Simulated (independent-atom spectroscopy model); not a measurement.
**Photoelectron survey of BiBr**

Material: BiBr, density 7.076 g/cm³ (from a cell in the Crystallography Open Database). Peak areas are calculated for a homogeneous solid (computed cross sections, dipole angular factors, TPP-2M paths, tabulated binding energies of the elements, no chemical shifts). The TPP-2M gap parameter is set to 0, which shortens the paths if the solid is an insulator. At this photon energy non-dipole terms are ignored and TPP-2M is extrapolated. Listed are full shells bound by more than 14 eV, with kinetic energy above 150 eV and area above 1 % of the strongest (a doublet is listed only if both partners pass the cuts on binding and kinetic energy, and then whole if its stronger partner passes 1 %); Auger lines and the 2s levels of N, O and F are left out, and shallow levels are bands in real solids.

Input settings:

```yaml
task: "xps"
elements: ["Bi", "Br"]
counts: [1, 1]
density: 7.076   # g/cm^3
photon_energy: 5414.7   # eV
source_analyser_angle: 54.7   # deg
valence_electrons: 12
tpp_gap_parameter: 0.0   # eV
```

Conditions: photon energy 5414.7 eV, 54.7° between source and analyser.

Peaks as binding energy (eV) (assignment, relative intensity): 23.8 (Bi 5d5/2, 3.9), 26.9 (Bi 5d3/2, 3.0), 92.6 (Bi 5p3/2, 5.6), 119.0 (Bi 5p1/2, 3.0), 157.0 (Bi 4f7/2, 6.4), 159.3 (Bi 5s, 2.7), 162.3 (Bi 4f5/2, 5.2), 182.0 (Br 3p3/2, 4.8), 189.0 (Br 3p1/2, 2.6), 257.0 (Br 3s, 4.8), 440.1 (Bi 4d5/2, 28.7), 464.0 (Bi 4d3/2, 21.4), 678.8 (Bi 4p3/2, 26.1), 805.2 (Bi 4p1/2, 13.1), 939.0 (Bi 4s, 10.2), 1550.0 (Br 2p3/2, 28.3), 1596.0 (Br 2p1/2, 15.3), 1782.0 (Br 2s, 22.0), 2580.0 (Bi 3d5/2, 100.0), 2688.0 (Bi 3d3/2, 71.9), 3177.0 (Bi 3p3/2, 57.7), 3696.0 (Bi 3p1/2, 21.9), 3999.0 (Bi 3s, 12.7).
